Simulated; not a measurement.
Stress against strain in Bi

```xyz
2
Lattice="2.2730 1.3123 3.9540 -2.2730 1.3123 3.9540 0.0000 -2.6246 3.9540" Properties=species:S:1:pos:R:3 pbc="T T T"
Bi    0.0000    0.0000    2.7744
Bi    0.0000    0.0000    9.0876
```

Atoms are numbered in the order listed.

The cell is a measured one (Crystallography Open Database entry 9009658); the temperature and pressure of the measurement aren't taken into account, and nothing was relaxed.

No spin–orbit coupling, which matters for the heavy atoms here.

All numbers below come from DFT, PBEsol, all-electron LAPW, scalar-relativistic.

Sampling and basis: a Γ-centred 10×10×10 k mesh, Fermi–Dirac smearing of 0.03 eV, basis error target 0.5 meV/atom, no spin polarisation.

The strain is applied along the Cartesian axes of the cell as listed (the other components stay zero). Fractional coordinates are held (clamped ions).

σ is the change of stress from the unstrained cell, whose pressure is -0.63 GPa (positive in compression); in σ tension is positive, so slopes are stress–strain coefficients at that pressure. In a metal the k mesh adds noise.

Only quantities that a quadratic follows smoothly over the whole series are listed; rougher ones are left out.

```tsv
εzz	σzz (GPa)	σxx (GPa)
-0.0200	-1.16	-0.72
-0.0100	-0.57	-0.35
0.0000	0.00	0.00
0.0200	1.05	0.64
```

Question: Fit the series and read off the stiffness at zero strain.

Answer: Least-squares fits y = p0 + p1 x + p2 x² to the rows give σzz (GPa): p1 = 55.3, p2 = -130; σxx (GPa): p1 = 34, p2 = -100. So C33 = 55 GPa and C13 = 34 GPa, for these axes.

Question: One run, at εzz = 0.0100, is withheld. Predict its row.

Answer: The fits give 0.54, 0.33; the run gave 0.54, 0.33.

Cost: 5 timed runs behind this (inputs of 2 atoms) took 47 to 65 s of wall time each (median 60 s), on one thread of Arm Neoverse V2 or Intel Xeon 6975P-C (Granite Rapids). Launch command: `dft run input.yaml --threads 1 --pin off --max-ram 3072MiB --backend cpu --events-out ev --progress --plain --runs-dir out`. The hosts were shared, and the program was a development build.
